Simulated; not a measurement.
Property card for Pm

Pm:
```cif
data_Pm4
_chemical_formula_sum 'Pm4'
_space_group_name_H-M_alt 'P 1'
_space_group_IT_number 1
_cell_length_a 3.41875
_cell_length_b 3.41875
_cell_length_c 11.04885
_cell_angle_alpha 90.000
_cell_angle_beta 90.000
_cell_angle_gamma 120.000
loop_
_space_group_symop_operation_xyz
  'x, y, z'
loop_
_atom_site_label
_atom_site_type_symbol
_atom_site_fract_x
_atom_site_fract_y
_atom_site_fract_z
_atom_site_occupancy
Pm1 Pm 0.00000 0.00000 0.00000 1
Pm2 Pm 0.00000 0.00000 0.50000 1
Pm3 Pm 0.33333 0.66667 0.25000 1
Pm4 Pm 0.66667 0.33333 0.75000 1
```
Starting moments (μB, in the order of the atoms Pm Pm Pm Pm): 5.1 5.1 5.0 5.0.

Space group P6_3/mmc (No. 194), dhcp (α-La type); conventional cell a = 3.4188 Å, b = 3.4188 Å, c = 11.0489 Å, α = 90.00°, β = 90.00°, γ = 120.00°.

Method: LDA (plane waves, PAW). Geometry: relaxed at this level of theory. Other levels are named where they apply.

### Cell and energy

```json
{
  "volume_per_atom": "27.96 Å³",
  "density": "8.61 g/cm³"
}
```

### Electronic structure

```json
{
  "electronic_character": "metallic (no gap)",
  "Density of states at the Fermi level": "11 states/eV per atom (mean over ±0.08 eV)"
}
```

### Magnetism

```json
{
 "magnetic_order": "ferromagnetic",
 "net_moment": "5.06 μB per atom"
}
```

### Mechanics

```json
{
  "Bulk modulus (Birch–Murnaghan fit)": "20.4 GPa",
  "Pressure derivative B′": "4.1"
}
```

Symmetry was held in the LDA relaxation. Magnetic state: ferromagnetic, the only order run, not a proven ground state. The volume lies over 15 % below that of the usual cell of this phase: another minimum, or an error of the functional. Caveat: open 4f shells can settle in a state that is not the lowest. No Hubbard U is applied. Axis ratios of metals converge slowly with the k-mesh, so a and c are less sure than the volume. Spin–orbit coupling is left out wherever it is not named.

Potentials: the later of the program's two PAW sets.
